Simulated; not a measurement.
The relaxed structure here is a generated cell of Ge: the first start was made by placing the elements on the sites of a structure type, and the end was not matched to a known phase here, so it may be hypothetical. Known forms of Ge include space group No. 227.

The end point of a relaxation of Ge. Calculation: r2SCAN (plane waves to 500 eV, PAW, scalar-relativistic).

```cif
data_Ge
_chemical_formula_sum 'Ge1'
_space_group_name_H-M_alt 'P 1'
_space_group_IT_number 1
_cell_length_a 2.91299
_cell_length_b 2.91299
_cell_length_c 2.91299
_cell_angle_alpha 113.262
_cell_angle_beta 113.262
_cell_angle_gamma 102.130
loop_
_space_group_symop_operation_xyz
  'x, y, z'
loop_
_atom_site_label
_atom_site_type_symbol
_atom_site_fract_x
_atom_site_fract_y
_atom_site_fract_z
_atom_site_occupancy
Ge1 Ge 0.00000 0.00000 0.00000 1
```

**Question.** Find the space group and the Wyckoff positions (tolerance 0.01 Å).

**Answer.** Space group I4/mmm (No. 139); a = 3.2045 Å, b = 3.2045 Å, c = 3.6613 Å, α = 90.00°, β = 90.00°, γ = 90.00°

| atom | site | symmetry | x | y | z |
|---|---|---|---|---|---|
| Ge | 2a | 4/mmm | 0.0000 | 0.0000 | 0.0000 |

This is the AFLOW prototype A_tI2_139_a (A6, as in In).

**Question.** Give the shortest distances between elements (the closest pairs, up to four, under 3.6 Å).

**Answer.** Ge–Ge 2.91 Å.

Volume per atom: 18.80 Å³
Band gap: zero (metallic)
Density of states at the Fermi level: about 0.41 states/eV/atom (0.05 eV Fermi–Dirac broadening, 20×20×20 k-mesh)

No spin polarisation in the result.

The run could not lose the symmetry of its start: the end is stationary, and may be a saddle point rather than a minimum.
